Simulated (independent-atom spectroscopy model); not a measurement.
CaSi₂Cu₂: electron backscattering and penetration

Material: CaSi₂Cu₂, density 4.544 g/cm³ (from a cell in the Crystallography Open Database). Simulated by single-scattering Monte Carlo in a thick homogeneous target (6000 tracks per energy, so values carry statistical noise): Dirac partial-wave elastic cross sections of free atoms and continuous slowing down by the Joy-Luo formula, without straggling or secondary electrons. Tracks are followed down to 3 % of the beam energy or 100 eV, whichever is larger.

Beam tilt 60° from the normal.

| beam (keV) | backscatter coefficient | mean exit energy / beam energy | depth holding 99 % of tracks (nm) | median deposition depth (nm) | radius holding 90 % of exits (nm) |
| --- | --- | --- | --- | --- | --- |
| 3 | 0.46 | 0.73 | 78 | 20 | 53 |
| 10 | 0.46 | 0.76 | 550 | 150 | 350 |
| 15 | 0.47 | 0.76 | 1100 | 290 | 700 |

Run: 0.81 s of CPU time on 1 thread of Intel(R) Xeon(R) Processor @ 2.60GHz (shared host), peak memory 0.87 GiB.
